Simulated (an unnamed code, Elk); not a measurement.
**YRh: a sweep of one setting**

```
Y Rh
1.0
     3.40700    0.00000    0.00000
     0.00000    3.40700    0.00000
     0.00000    0.00000    3.40700
Y Rh
1 1
Direct
  0.50000 0.50000 0.50000
  0.00000 0.00000 0.00000
```

Atoms are numbered in the order listed.

The cell is COD entry 2310893, as deposited and not checked against the literature; nothing was relaxed.

Sphere radii of the base run: Y 2.57, Rh 2.57 bohr.

These are results of DFT, PBE, all-electron APW+lo, Dirac cores, scalar-relativistic bands (Elk 11.2.3 with local patches), not measurements.

Sampling and basis: a Γ-centred 9×9×9 k mesh, Fermi–Dirac smearing of 0.0272 eV, R·Kmax = 8 on the mean sphere radius, lmax = 10, no spin polarisation; the unnamed code's LAPW agrees with Elk's plain run of this crystal in finding no gap (where the two part, Elk's levels and gaps are left out). One setting is then changed at a time.

| basis extension | free energy less the base's (meV/atom) | Y1 1s below the Fermi level (eV) | charge in the sphere of Y1 (e) | loops | basis size at Γ |
| --- | --- | --- | --- | --- | --- |
| as above (base) | 0.0 | 16854.37 | 36.864 | 19 | 178 |
| nxlo = 1 | -6.0 | 16854.37 | 36.865 | 19 | 192 |
| conduction local orbitals added | -3.3 | 16854.37 | 36.864 | 19 | 306 |
| nxoapwlo = 1 (LAPW in place of APW) | 15.4 | 16854.40 | 36.864 | 18 | 178 |
| nxlo = 2 with conduction local orbitals | -8.4 | 16854.37 | 36.865 | 19 | 338 |
| linearisation energies follow the Fermi level | 0.6 | 16854.36 | 36.865 | 19 | 178 |

Wall time of the runs with 2 atoms in the input: unnamed code, 20 s. They ran on one thread of various Arm Neoverse and Intel Xeon processors (where recorded). Some hosts were shared with other jobs. The unnamed code was a development build.
